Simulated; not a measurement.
For a tunnel junction or a leaky gate film, the slowest evanescent state at the electrodes' Fermi level sets the resistance.

α-quartz SiO2 serves as the reference. The Fermi level is put at mid-gap. Of the planes computed for each crystal, the one with the slowest decay is listed. Wanted: the thickness for 4 decades of attenuation, and how many decades a 2.0 nm film gains over the reference.

Where the numbers come from (unnamed code with an older set of its potentials): plane, in the cell as filed, gap, decay constant k, slowest state: r²SCAN, complex band structure, on cells taken as filed or relaxed beforehand.

Not checked to be the ambient phase: LiNbO2 (P6₃/mmc, hP8); K3NaS2O8 (P-3m1, hP14); Sr3Ti2O7 (I4/mmm, tI24); Cs2LiYCl6 (Fm-3m, cF40); Na2NiO2 (Cmc2₁, oS20); LaCuSeO (P4/nmm, tP8). Run without spin polarisation: Na2NiO2 (Cmc2₁, oS20). Cells under pressure at the level used (negative: too large): LiNbO2 (P6₃/mmc, hP8) −5 GPa, K3NaS2O8 (P-3m1, hP14) −3 GPa, Na2NiO2 (Cmc2₁, oS20) −5 GPa. Spin–orbit coupling is left out unless named; no shift is given for LiNbO2 (P6₃/mmc, hP8), Sr3Ti2O7 (I4/mmm, tI24), Cs2LiYCl6 (Fm-3m, cF40), LaCuSeO (P4/nmm, tP8).

| crystal | plane, in the cell as filed | gap on the mesh (eV) | k at mid-gap (1/Å) | planes computed | slowest state |
|---|---|---|---|---|---|
| LiNbO2 (P6₃/mmc, hP8) | (100) | 1.79 | 0.262 | 3 | at Γ |
| K3NaS2O8 (P-3m1, hP14) | (001) | 6.01 | 0.483 | 1 | at Γ |
| Sr3Ti2O7 (I4/mmm, tI24) | (101) | 2.34 | 0.274 | 2 | at Γ |
| α-quartz SiO2, reference | (111) | 6.61 | 0.496 | 2 | at Γ |
| Cs2LiYCl6 (Fm-3m, cF40) | (111) | 5.46 | 0.411 | 1 | at Γ |
| Na2NiO2 (Cmc2₁, oS20) | (110) | 1.33 | 0.329 | 3 | off Γ |
| LaCuSeO (P4/nmm, tP8) | (100) | 1.88 | 0.174 | 3 | at Γ |

Model: decades per nm = 2k × 10 Å/ln 10 = 8.686 k; thickness = 4/(decades per nm); extra decades of a 2.0 nm film = 2.0 × (row − reference).

Compute decades per nm, thickness and decades beyond the reference for LiNbO2 (P6₃/mmc, hP8), showing the steps.


decades per nm: 8.686 × 0.262 = 2.276; thickness: 4/2.276 = 1.76 nm; decades beyond the reference: 2.0 × (2.276 − 4.308) = −4.1.

Which order results for decades per nm (highest first)?

The same steps for every row:

| crystal | decades per nm | thickness (nm) | decades beyond the reference |
|---|---|---|---|
| LiNbO2 (P6₃/mmc, hP8) | 2.276 | 1.76 | −4.1 |
| K3NaS2O8 (P-3m1, hP14) | 4.195 | 0.95 | −0.2 |
| Sr3Ti2O7 (I4/mmm, tI24) | 2.380 | 1.68 | −3.9 |
| α-quartz SiO2, reference | 4.308 | 0.93 | 0.0 |
| Cs2LiYCl6 (Fm-3m, cF40) | 3.570 | 1.12 | −1.5 |
| Na2NiO2 (Cmc2₁, oS20) | 2.858 | 1.40 | −2.9 |
| LaCuSeO (P4/nmm, tP8) | 1.511 | 2.65 | −5.6 |

In order of decades per nm, highest first: α-quartz SiO2 (4.308 ± 0.26) ≈ K3NaS2O8 (P-3m1, hP14) (4.195 ± 0.25), Cs2LiYCl6 (Fm-3m, cF40) (3.570 ± 0.21), Na2NiO2 (Cmc2₁, oS20) (2.858 ± 0.17), Sr3Ti2O7 (I4/mmm, tI24) (2.380 ± 0.14) ≈ LiNbO2 (P6₃/mmc, hP8) (2.276 ± 0.14), LaCuSeO (P4/nmm, tP8) (1.511 ± 0.091). The ± follows from allowances picked for this note (decay constant k 6 %), carried to first order and added in quadrature; ≈ joins neighbours closer than their two ± added in quadrature. On this figure 0 of 6 candidates do clearly better than the reference.

How does decay constant k vary with gap across these crystals?

Decay constant k rises with gap in these rows (rank correlation 0.75 over 7 rows). The usual reason: in a two-band picture k at mid-gap grows as the square root of gap times mass.

The gaps are the functional's own, as a rule smaller than measured ones, and k shrinks with them; planes not computed could decay more slowly; interface matching and symmetry filtering by the electrodes are not included. Where several phases of a formula are at hand, those over 0.1 eV/atom above the lowest were not drawn (by r²SCAN where it compared them, else by the largest value; a layered or molecular lowest phase counts only with a dispersion term); other phases could lie lower still. Crystals of Pb, Bi, Tl or Hg, those whose gap spin–orbit coupling moves by over 0.3 eV, and those of Te, I or Sb with no such test at hand were not drawn. The rows are a sample and no shortlist: familiar crystals first, some related and some not, whatever their agreement with measurement; tables with many equal figures were not kept. Limits of the draw: gap over 1 eV, primitive or conventional cells alone; no unfamiliar magnets, and cubic perovskites only if shown or known to be stable. As a rule kept out of such tables: 4f compounds, open-shell compounds run without a Hubbard term, cells found unstable in the tests at hand, cells close to a higher symmetry, and runs set to a pressure or over 12 % in volume from the crystal's fullest run.
